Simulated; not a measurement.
# BiCl₂F: from a guess to a relaxed structure

Computed with an electronic-structure code, DFT PBE, scalar-relativistic, plane waves, PAW. Cutoff 420 eV, Gaussian smearing, Γ-centred meshes. Cell and atoms relax first on a coarse mesh and then on a converged one. In between, the cell is made exact in the group found at 0.06 Å. The steps can't lower the symmetry of their start. No spin polarisation.

Recipe of this trial structure of BiCl₂F: CePdRh2 type (P4/mmm) distorted into a subgroup (P4mm, No. 99) (largest shift (Å) 0.38). The dimensions are guesses.

```cif
data_structure
_symmetry_space_group_name_H-M 'P4mm'
_symmetry_Int_Tables_number 99
_cell_length_a 4.5465
_cell_length_b 4.5465
_cell_length_c 4.6203
_cell_angle_alpha 90.000
_cell_angle_beta 90.000
_cell_angle_gamma 90.000
_cell_volume 95.51
loop_
_atom_site_label
_atom_site_type_symbol
_atom_site_symmetry_multiplicity
_atom_site_Wyckoff_symbol
_atom_site_fract_x
_atom_site_fract_y
_atom_site_fract_z
_atom_site_occupancy
Bi1 Bi 1 b 0.50000 0.50000 0.08523 1
Cl1 Cl 2 c 0.50000 0.00000 0.48266 1
F1 F 1 a 0.00000 0.00000 0.94945 1
```

Formation energies are uncorrected and refer to the elements' standard structures at the same level (Cl₂, F₂ as molecules).

Task: Describe the relaxed structure.

Result: The symmetry stays P4mm (No. 99). The volume per atom grows by 23.6 %, from 23.9 to 29.5 Å³. The shortest distance goes from 2.92 Å (Bi–Cl) to 2.66 Å (Bi–Cl). The ratio c/a of the conventional cell changes by a factor of 1.46. The energy falls by about 0.20 eV/atom (the start's value is from the coarse mesh). Conventional cell: a = 4.299 Å, c = 6.387 Å. Bi is surrounded by 4 Cl at 2.66 Å and 4 F at 3.15 Å; around Cl lie 2 Bi at 2.66 Å, 4 Cl at 3.04 Å and 2 F at 3.21 Å; around F lie 4 Bi at 3.15 Å and 4 Cl at 3.21 Å (long contacts).

```
Bi Cl F
1.0
     4.29908    0.00000    0.00000
     0.00000    4.29908    0.00000
     0.00000    0.00000    6.38692
Bi Cl F
1 2 1
Direct
  0.50000 0.50000 0.16032
  0.50000 0.00000 0.40432
  0.00000 0.50000 0.40432
  0.00000 0.00000 0.03104
```

Task: Give its energy and gap.

Result:

| Quantity | Value |
| --- | --- |
| Energy over the elements | −0.935 eV/atom |
| Gap on the 8×8×6 mesh of the 4-atom cell | 0.51 eV |

It lies below the elements, which doesn't yet make it stable against other compounds or structures.

The last run used Gaussian smearing of 0.02 eV. No dispersion correction is applied, so the spacing and binding between layers, chains or molecules are poorly described. Spin–orbit coupling, which can matter for Bi, is left out. Kohn–Sham gaps at this level usually fall short of measured ones. The missing spin–orbit coupling can work the other way here. Symmetry constrained the relaxation, so the result can be a saddle point.

Wall time of the runs with 4 atoms in the input, where recorded: PBE single point, 5.7 s; PBE cell relaxation (3 runs), 61 s to 10 min each. They ran on one thread of Arm Neoverse N1. Launch command: `dft run input.yaml --threads 1 --pin off --max-ram 2560MiB --backend cpu --events-out ev --progress --plain --runs-dir out`. This isn't a like-for-like benchmark. The hosts were shared with other jobs. The program was a development build.
